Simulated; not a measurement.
# AcP in the antiNiAs structure

The computed numbers are results of PBEsol, scalar-relativistic (no spin polarisation) in a plane-wave PAW code at 600 eV, 8×8×4 k-mesh, Gaussian smearing of 0.05 eV. The datasets are the program's generated set soft_2.

Space group P6_3/mmc (No. 194). a = 4.275 Å, b = 4.275 Å, c = 7.465 Å, α = 90.00°, β = 90.00°, γ = 120.00°
```
atom  site  symmetry       x       y       z
  Ac    2c      -6m2  0.3333  0.6667  0.2500
   P    2a      -3m.  0.0000  0.0000  0.0000
```

This is a trial structure made by placing the elements on a prototype's sites, so it needn't be the stable form.

The cell above was scaled in volume, and shape and atoms were relaxed at each volume within its symmetry. Energies are counted from the cell above.

The cell is relaxed to zero pressure at this level.

| V (Å³/atom) | ΔE (meV/atom) | P (GPa) |
| --- | --- | --- |
| 28.36 | 10.9 | 3.0 |
| 28.95 | 2.6 | 1.4 |
| 29.54 | 0.0 | 0.0 |
| 30.13 | 2.5 | -1.3 |
| 30.72 | 9.5 | -2.5 |

**Question.** What do the points give for the equilibrium volume, the bulk modulus and its pressure derivative (third-order Birch–Murnaghan)?

**Answer.** V0 = 29.54 Å³/atom, B0 = 69 GPa, B0′ = 4.0.

B0·V0 = 68.6 GPa × 29.54 Å³ = 12.65 eV/atom sets the scale: near the minimum ΔE ≈ ½ B0 V0 x², with x = V/V0 − 1, and a pressure of 0.7 GPa squeezes the volume by about 1 %. At the ends of the curve: x = −4.0 % predicts 10.1 meV/atom and the run gives 10.9; x = +4.0 % predicts 10.1 meV/atom and the run gives 9.5. The lopsidedness is anharmonic: atoms resist being pushed together more than being pulled apart.

For elements this heavy, spin–orbit coupling would shift levels and gaps; it isn't included here. The run is a metal.

Wall time of the runs with 4 atoms in the input, where recorded: PBEsol fixed-volume relaxation (4 runs), 20 to 30 s each; PBEsol single point, 36 s. They ran on 4 threads (processor not recorded). Each time covers all that its run computed. The program was a development build.
